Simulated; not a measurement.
## rocksalt-structured CmC

Method: PBE, scalar-relativistic; collinear spin; PAW, 420 eV, Γ-centred 12×12×12 mesh, 0.05 eV Gaussian smearing. The datasets are the program's generated set soft_2.

```
Cm C
1.0
     0.00000    2.54340    2.54340
     2.54340    0.00000    2.54340
     2.54340    2.54340    0.00000
Cm C
1 1
Direct
  0.50000 0.50000 0.50000
  0.00000 0.00000 0.00000
```

The structure was built from a prototype; whether the compound forms in it isn't claimed.

Magnetic state: ferromagnetic, site spin moments Cm 6.13; C -0.45 μB.

The run above is the reference. The same cell was run again with other input settings; several of them aren't fit for production, so the rows show the settings' effect and aren't properties of the material.

```tsv
keys changed	outcome	ΔE (meV/atom)	P (GPa)	gap on the mesh (eV)	cell moment (μB)	largest force component (eV/Å)	SCF iterations	rough core-seconds	new warnings
none (reference)	converged	0.0	0.0	metal	6.17	0.000	–	–	–
scf.occupations.method: "gaussian" → "cold"; scf.occupations.width: 0.05 → 0.15	converged	0.2	0.0	metal	6.15	0.000	12	9	given moment on shells; stability check not made
kpoints.mp_grid.grid: [12, 12, 12] → [8, 8, 8]	converged	-3.3	0.1	metal	6.18	0.000	12	4	given moment on shells
hamiltonian.xc: "pbe" → "revpbe"	converged	–	2.4	metal	6.17	0.000	11	8	given moment on shells
hamiltonian.dispersion: "d4"; hamiltonian.hubbard: {"sites": [{"species": "Cm", "l": "f", "u_eff": 5.0}], "double_counting": "fll"}	converged	–	1.2	metal	6.92	0.000	10	9	filled band counts differ across k points; given moment on shells
scf.initial_density.chi_scale: 0.1	converged	0.0	0.0	metal	6.17	0.000	11	7	given moment on shells
scf.n_extra_bands: 8; basis.ecutrho_ratio: 4 → 8; scf.mixing.preconditioner: "local_kerker"	converged	0.0	0.0	metal	6.17	0.000	11	7	given moment on shells
```

ΔE is the energy with the smearing extrapolated to zero. It is left out where the change alters the Hamiltonian or the spin treatment. The varied runs start from atomic densities (corrected by the program's trained start where that serves), with the default search for lower states unless a row changes it, while the reference went on from a saved state, so a magnet may end in another state whatever the setting.

(1) What happens with these changes: hamiltonian.hubbard: {"sites": [{"species": "Cm", "l": "f", "u_eff": 5.0}], "double_counting": "amf"}?

Answer:

(1) outcome converged, P (GPa) -0.3, gap on the mesh (eV) metal, cell moment (μB) 6.17, largest force component (eV/Å) 0.000, SCF iterations 12, rough core-seconds 9, new warnings filled band counts differ across k points.

In «hamiltonian.dispersion: "d4"; hamiltonian.hubbard: {"sites": [{"species": "Cm", "l": "f", "u_eff": 5.0}], "double_counting": "fll"}» the pressure rises though a dispersion correction pulls inward, so the other changes outweigh it.

1 further run (cut off, refused for memory, with changed atoms or starts, or in doubt) is left out.

Of the reference: Without a U the 5f levels of Cm lie too near the Fermi level, so their share of the states there, and what hangs on it, is overstated. These numbers lack spin–orbit coupling. Site moments are of spin, integrated over atomic spheres.

A lower state of the open shells can't be excluded.

Hardware for the timed runs behind this: 2 threads of Arm Neoverse V1. The hosts were shared with other jobs. The program was a development build.
